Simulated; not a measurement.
Cu:
```xyz
2
Lattice="3.9625 0.0000 0.0000 -1.9812 3.4316 0.0000 0.0000 0.0000 26.0000" Properties=species:S:1:pos:R:3 pbc="T T F"
Cu     0.0000     2.2877    13.0000
Cu     1.9812     1.1439    13.0000
```
Free-standing layer in the xy plane with vacuum along z and no interaction between images.

Relaxed with PBE.

### Question
All from the unnamed program at the PBE level (PAW), unless another level is named. Give the electronic character.

### Answer
metallic.

### Question
Give the work function.

### Answer
4.93 eV.

Space group P6/mmm (flat honeycomb-type). The layer was typed in or built on a layer type; whether it exists free-standing was not checked. It is flat by the symmetry kept. The cell was relaxed with PBE under the symmetry of its start. At this level the flat layer is dynamically unstable (imaginary phonons). No spin polarisation was allowed.

Potentials: the later of the program's two PAW sets.
